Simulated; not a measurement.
**LuSnPd with scf.n_extra_bands changed**

Level of theory: r2SCAN, no spin polarisation, scalar-relativistic; plane waves to 500 eV (PAW set soft_2), k-mesh 4×8×4. These are the settings of the reference run.

Cell:

```
Lu Sn Pd
1.0
     7.00960    0.00000    0.00000
     0.00000    4.59259    0.00000
     0.00000    0.00000    7.85549
Lu Sn Pd
4 4 4
Direct
  0.99215 0.25000 0.70955
  0.50785 0.75000 0.20955
  0.49215 0.25000 0.79045
  0.00785 0.75000 0.29045
  0.29957 0.25000 0.41120
  0.20043 0.75000 0.91120
  0.79957 0.25000 0.08880
  0.70043 0.75000 0.58880
  0.20485 0.25000 0.08105
  0.29515 0.75000 0.58105
  0.70485 0.25000 0.41895
  0.79515 0.75000 0.91895
```

The reference run of this cell is solved again as a single point with these keys changed:

| key | reference run | changed run |
| --- | --- | --- |
| scf.n_extra_bands | not typed | 32 |

Q: Does this change matter?

A: 

```
                                    quantity  reference run  changed run
energy, changed less reference (meV an atom)              0          0.0
                              pressure (GPa)            0.0          0.0
                        largest force (eV/Å)           0.01         0.01
                        gap on the mesh (eV)           0.00         0.00
```

It took 10 iterations from the trained starting density.

Caveats: a single point, atoms not relaxed again.

Cost: of two timed runs behind this (inputs of 12 atoms), the shorter took 30 s of wall time and the longer 3.8 min, on 8 threads of Arm Neoverse V2. Of these: r2SCAN cell relaxation, 3.8 min. Launch command: `dft run input.yaml --threads 8 --pin off --max-ram 14336MiB --backend cpu --events-out ev --progress --plain --runs-dir out`. The hosts were shared, so the times are rough. The program was a development build.
